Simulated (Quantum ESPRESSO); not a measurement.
pw.x input (Quantum ESPRESSO 7.5; PBE, PseudoDojo stringent norm-conserving files, scalar-relativistic):

```
&CONTROL
  calculation = 'scf'
  pseudo_dir = './pseudo'
  outdir = './out'
  tprnfor = .true.
  tstress = .true.
/
&SYSTEM
  ibrav = 0
  nat = 3
  ntyp = 2
  ecutwfc = 104.0
  ecutrho = 416.0
  occupations = 'smearing'
  smearing = 'fd'
  degauss = 0.002
  nbnd = 37
  assume_isolated = '2D'
/
&ELECTRONS
  conv_thr = 3e-10
/
ATOMIC_SPECIES
Se 78.9710 Se.upf
W 183.8400 W.upf
CELL_PARAMETERS angstrom
  3.286589353839   0.000000000000   0.000000000000
 -1.643294676920   2.846269872232   0.000000000000
  0.000000000000   0.000000000000  16.300000000000
ATOMIC_POSITIONS crystal
Se   0.333333333000   0.666666667000  -0.103392435800
Se   0.333333333000   0.666666667000   0.103392435800
W   0.666666666333   0.333333333667  -0.000000000000
K_POINTS automatic
12 12 1 0 0 0
```

End of the output:

```
     total energy              =   -1504.87884834 Ry
     estimated scf accuracy    <       0.00000030 Ry
     total energy              =   -1504.87884852 Ry
     estimated scf accuracy    <       0.00000012 Ry
     total energy              =   -1504.87884854 Ry
     estimated scf accuracy    <          8.4E-10 Ry
[...]
     the Fermi energy is    -4.4504 ev
!    total energy              =   -1504.87884854 Ry
     estimated scf accuracy    <          1.5E-10 Ry
     smearing contrib. (-TS)   =      -0.00000000 Ry
     internal energy E=F+TS    =   -1504.87884854 Ry
     The total energy is F=E-TS. E is the sum of the following terms:
     one-electron contribution =   -7459.36096093 Ry
     hartree contribution      =    3649.22339696 Ry
     xc contribution           =    -148.59128362 Ry
     ewald contribution        =    2453.84999905 Ry
     convergence has been achieved in   9 iterations
     Forces acting on atoms (cartesian axes, Ry/au):
     atom    1 type  1   force =     0.00000000    0.00000000   -0.00324192
     atom    2 type  1   force =     0.00000000    0.00000000    0.00324192
     atom    3 type  2   force =     0.00000000    0.00000000    0.00000000
     Total force =     0.004585     Total SCF correction =     0.000110
```
In a gapped system the printed Fermi energy is only some level inside the gap.

Spin-orbit coupling is not included.

Geometry relaxed with PBE+D3(BJ).
